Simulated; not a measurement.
Zr₂C (P4/nmm), relaxed and computed with several functionals (plane waves, PAW).

```csv
functional,a (Å),c (Å),V (Å³/atom),ΔH_f (eV/atom),B₀ by P(V) fit (GPa)
PBEsol,3.602,6.904,14.93,-0.01,169
PBE,3.648,6.966,15.45,0.07,155
r²SCAN,[?],[?],[?],[?],[?]
```

Task: What belongs in the gaps?

Result: 
- r²SCAN, a (Å): 3.634
- r²SCAN, c (Å): 6.980
- r²SCAN, V (Å³/atom): 15.36
- r²SCAN, ΔH_f (eV/atom): 0.00
- r²SCAN, B₀ by P(V) fit (GPa): 162

Constructed cells (a structure type filled with these elements, in neither database checked): Zr2C, P4/nmm (Zr on 2a, Zr on 2c, C on 2c). All cells were relaxed under the symmetry of their starts (and spin orders); stability against distortions was not tested throughout. Named crystals with no word on spin ran without spin polarisation. Spin–orbit coupling is left out wherever it is not named.

Potentials: the earlier of the program's two PAW sets. The files were generated under PBE; for other functionals the program regenerates the frozen cores, and for LDA and PBEsol the local potential too.

The program is a plane-wave DFT code.

Formation energies count from the lowest solids of the elements computed at the same level, not from gases.
